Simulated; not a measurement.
According to DFT-PBE with PAW potentials, Ti2N in the anti-rutile structure (P4_2/mnm) relaxes to a = 4.952 Å, c = 3.033 Å. N has 6 nearest neighbours from 2.08 Å (octahedral). Against the elements it lies at -1.31 eV/atom, with no fitted shifts.

Electronic character: metallic (no gap).

The workflow started from a Materials Project entry (that database holds measured and hypothetical structures alike); the Crystallography Open Database files this formula in space group No. 136, but the cells were not matched. Its standing as an ambient phase is unchecked. The cell was relaxed with PBE under the symmetry of its start; its stability against distortions is not shown here. No spin polarisation was allowed. The references are the lowest solids computed at this level, not always the standard phases (solids in place of the gases).

Potentials: the earlier of the program's two PAW sets.
